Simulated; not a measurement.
Hf₂CF₂:
```yaml
crystal:
  lattice:
    - [3.19028, 0.00000, 0.00000]
    - [-1.59514, 2.76286, 0.00000]
    - [0.00000, 0.00000, 37.00000]
  atoms:
    - { symbol: F, position: [0.00000, 0.00000, 0.42706] }
    - { symbol: Hf, position: [0.66667, 0.33333, 0.46533] }
    - { symbol: C, position: [0.00000, 0.00000, 0.50000] }
    - { symbol: Hf, position: [0.33333, 0.66667, 0.53467] }
    - { symbol: F, position: [0.00000, 0.00000, 0.57294] }
```
Free-standing layer in the xy plane with vacuum along z and no interaction between images.

In-plane strain on the PBE-relaxed layer, atoms relaxed; DFT-PBE with PAW potentials. Strained cells keep their symmetry and size, so buckling under compression is not allowed; words on stability below refer to the unstrained layer.

| strain x / y (%) | ΔE (meV/atom) | tension xx (N/m) | tension yy (N/m) | thickness (Å) | work function (eV) |
|---|---|---|---|---|---|
| -4 / -4 | 52.5 | -12.71 | -12.71 | 5.53 | 4.45 |
| -2 / -2 | 12.7 | -6.00 | -6.00 | 5.46 | 4.25 |
| -1 / 0 | 1.3 | -2.37 | -0.56 | 5.41 | 4.04 |
| 0 / 0 | 0.0 | 0.00 | 0.00 | 5.40 | 3.97 |
| 1 / 0 | 1.2 | 2.18 | 0.52 | 5.38 | 3.91 |
| 2 / 2 | 10.5 | 4.40 | 4.40 | 5.32 | 3.72 |
| 4 / 4 | 40.6 | 8.85 | 8.85 | 5.27 | 3.73 |

Space group P-3m1 (M2XT2 MXene (hcp sites)-type). The layer was typed in or built on a layer type; whether it exists free-standing was not checked. Symmetry was held in the PBE relaxation; its stability against distortions is not shown here. No spin polarisation was allowed. Scalar-relativistic: spin–orbit coupling is off unless named, which matters more the heavier the elements.

Potentials: the later of the program's two PAW sets.
